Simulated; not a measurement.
hypothetical SiGe (space group P-6m2)

```
CELL_PARAMETERS angstrom
      7.21161     0.00000     0.00000
     -1.80290     3.12272     0.00000
      0.00000     0.00000     3.15977
ATOMIC_POSITIONS crystal
  Ge 0.00000 0.00000 0.00000
  Ge 0.50000 0.00000 0.00000
  Si 0.33333 0.33333 0.50000
  Si 0.83333 0.33333 0.50000
```

A phonon eigenvector at M = (0.5, 0.0, 0.0) is frozen into this cell: atom i moves by Q times the vector below, so Q is the largest atomic displacement, in Å. The cell is held. (q is in reciprocal vectors of the primitive cell; the cell shown is doubled to hold the pattern.)

```
atom       x       y      z
----  ------  ------  -----
Ge1   -0.500   0.866  0.000
Ge2    0.500  -0.866  0.000
Si3    0.493  -0.853  0.000
Si4   -0.493   0.853  0.000
```

All values below come from PBEsol (plane waves to 420 eV, PAW, scalar-relativistic). k mesh 15×15×15 (Γ-centred), Fermi-Dirac smearing 0.05 eV. E stands for the smeared free energy. With partly filled bands, energies and forces of such displacements shift with the k mesh and the smearing. SiGe was placed on the given prototype; in this space group it isn't among the measured cells at hand, so it is a hypothetical phase, unless it forms under other conditions. SiGe was relaxed with its symmetry unable to fall. ΔE is measured from the undisplaced structure.

```csv
Q (Å),ΔE (eV/cell)
-0.180,0.0263
-0.120,0.0113
-0.060,0.0027
0.000,0.0000
0.060,0.0027
0.120,0.0113
0.180,0.0263
```

### Question
Which DFPT wavenumber at M = (0.5, 0.0, 0.0) belongs to this mode?
(A) 46 cm⁻¹
(B) 143 cm⁻¹
(C) 239 cm⁻¹

### Answer
A, 46 cm⁻¹. The curvature of the scan gives 45 cm⁻¹

(For displaced atoms, the force is minus the slope of the energy, and its curvature is a force constant, which sets phonon frequencies.)
